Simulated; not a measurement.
A slice through SrPt3P (space group P4/nmm). The slice is one period of a (010) plane (indices of the conventional cell) through atoms, with edges u (5.45 Å) and v (5.88 Å, at 90° to u); positions are given as fractions (u, v).

All values below come from PBE (plane waves to 420 eV, PAW, scalar-relativistic). k mesh 8×8×9. These are valence fields of a PAW run, semicore shells included where kept as valence: close to a nucleus they are smooth pseudo fields. Spin-orbit coupling is left out, though Pt is heavy. SrPt3P is run without spin polarisation. SrPt3P is a known superconductor with this antiperovskite-type structure. SrPt3P was relaxed with its symmetry unable to fall.

```
|###+-. ...... .-+##|
|##*=:...::::...:=*#|
|++=:...::::::...:=+|
|--:...::----::..::-|
|::..:::-----:::::::|
|-:::--------::--==-|
|=---=====-----=+**+|
|+=====++=--:-=*#%%#|
|#+++=--==-::-=#@@@%|
|#+++= .==-::-+#@@@@|
|#+++=--==-::-=#@@@%|
|+=====++=--:-=*#%%#|
|=---=====-----=+**+|
|-:::--------::--==-|
|::..:::-----:::::::|
|--:...::----::..::-|
|++=:...::::::...:=+|
|##*=:...::::...:=*#|
|###+-. ...... .-+##|
|+##+-.  ....  .-+##|
```
Scale: ten equal steps from -1.42 (start of ' ') to 1.07 (end of '@'), in the order ' .:-=+*#%@'. Values: log₁₀ of the valence density in e/Å³. The map has 19 points along u (one character each, u = 0 at the left) and 20 along v (v = 0 in the bottom row). The scale is logarithmic, as a density can span decades between atoms and voids.

Task: Locate and name the atoms in the plane.

Result: Pt at (0.86, 0.50); Sr at (0.00, 0.00); P at (0.28, 0.50).
